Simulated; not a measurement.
Data:

HgBr2:
```yaml
crystal:
  lattice:
    - [2.54586, -3.51163, 0.00000]
    - [2.54586, 3.51163, 0.00000]
    - [0.00000, 0.00000, 13.69096]
  atoms:
    - { symbol: Hg, position: [0.15626, 0.84374, 0.50390] }
    - { symbol: Hg, position: [0.84374, 0.15626, 0.00390] }
    - { symbol: Br, position: [0.89321, 0.10679, 0.62330] }
    - { symbol: Br, position: [0.10679, 0.89321, 0.12330] }
    - { symbol: Br, position: [0.58001, 0.41999, 0.88480] }
    - { symbol: Br, position: [0.41999, 0.58001, 0.38480] }
```

This is the PBE-relaxed structure.

Task: All from DFT-PBE with PAW potentials, unless another level is named. Estimate the electron effective mass.

Result: 0.52, 0.55, 0.79 mₑ (principal values).

Task: Predict the conduction-band minimum.

Result: at Γ.

Task: Predict the weight of the conduction-edge state by species (Voronoi cells).

Result: Br 66 %, Hg 34 %.

Space group Cmc2_1. The workflow started from an entry of the Crystallography Open Database (COD). Its standing as an ambient phase is unchecked. The PBE relaxation kept the symmetry of its start; its stability against distortions is not shown here. The volume lies over 15 % above that of the usual cell of this phase: another minimum, or an error of the functional. A crystal of weakly bound molecules computed without a dispersion correction: the cell and the soft elastic constants depend strongly on that. Spin–orbit coupling is left out wherever it is not named.

Potentials: the later of the program's two PAW sets.

Edges and masses are those of Kohn–Sham bands, whose gap is no quasiparticle gap.
